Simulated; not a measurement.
**How far is this LiBi4 from the hull?**

Level of theory: DFT PBE, scalar-relativistic, plane waves, PAW. All cells share a 420 eV cutoff and Γ-centred k meshes spaced at most about 0.3 Å⁻¹ (about 0.25 or finer for metals, 2π included). No spin polarisation.

The zero of energy is the elements' standard structures at the same level; no fitted shifts are applied.

Temperature and zero-point effects are left out. These runs have no spin–orbit coupling, which can matter for Bi.

The competitors are the elements and 2 reference phases of this chemical system (from databases or known types: Li3Bi, LiBi), relaxed at the same level; other known phases may be missing.

The candidate was reached from: 5-, 6-connected net of one element, guests in its cages, changed on relaxing.

```xyz
5
Lattice="4.7854 0.0000 0.0000 0.0000 4.7649 0.0000 -0.1082 0.0000 6.8733" Properties=species:S:1:pos:R:3 pbc="T T T"
Li    2.3386    0.0000    3.4366
Bi    2.5654    2.3825    1.5899
Bi    2.1119    2.3825    5.2833
Bi    4.7428    0.0000    1.6110
Bi   -0.0656    0.0000    5.2623
```

The lowest competing mixture at this composition:

```json
{"phase": "Bi", "space group": "-", "source": "element", "share of atoms": "0.6000", "ΔE_f (eV/atom)": "0.000"}
{"phase": "LiBi", "space group": "P4/mmm (No. 123)", "source": "Materials Project", "share of atoms": "0.4000", "ΔE_f (eV/atom)": "-0.384"}
```

Task: What are the hull's energy here, the candidate's formation energy and its margin?

Result: The hull lies at -0.154 eV/atom, the weighted sum of the last column. The candidate has -0.102 eV/atom, which is 52 meV/atom above it. The candidate matches no cell in the subsets of the Crystallography Open Database and the Materials Project at hand. It is metastable at best. Whether it is a true minimum wasn't tested by phonons.
